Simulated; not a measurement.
BaTiO3 (R3m), relaxed with LDA (plane waves, PAW): a = b = 5.5762 Å, c = 6.8415 Å, α = β = 90.00°, γ = 120.00°.

```
Property                              Result
------------------------------------  ------
gap (eV)                                2.15
ΔH_f (eV/atom)                         -3.33
B₀ by P(V) fit (GPa)                     150
K_Hill (GPa)                             146
G_Hill (GPa)                            69.9
ε∞                                      6.26
ε0                                      90.3
highest Γ mode, no LO–TO term (cm⁻¹)     511
Θ_D (K)                                  480
```

**Question.** The same phase is relaxed and computed with r²SCAN in the same code. What are the cell and these values now?

**Answer.** a = b = 5.6806 Å, c = 6.9940 Å, α = β = 90.00°, γ = 120.00°.

gap (eV): 2.87
ΔH_f (eV/atom): -3.38
B₀ by P(V) fit (GPa): 116
K_Hill (GPa): 115
G_Hill (GPa): 53.4
ε∞: 5.25
ε0: 39.2
highest Γ mode, no LO–TO term (cm⁻¹): 540
Θ_D (K): 424

Not the usual ambient phase: BaTiO3, R3m (Ba on 3a, Ti on 3a, O on 9b). All cells were relaxed under the symmetry of their starts (and spin orders); stability against distortions was not tested throughout. Rows with no word on spin ran without spin polarisation. Scalar-relativistic: spin–orbit coupling is off unless named, which matters more the heavier the elements.

Potentials: the earlier of the program's two PAW sets. The files were generated under PBE; for other functionals the program regenerates the frozen cores, and for LDA and PBEsol the local potential too.

The program is a plane-wave DFT code.

Formation energies count from the lowest solids of the elements computed at the same level, not from gases.
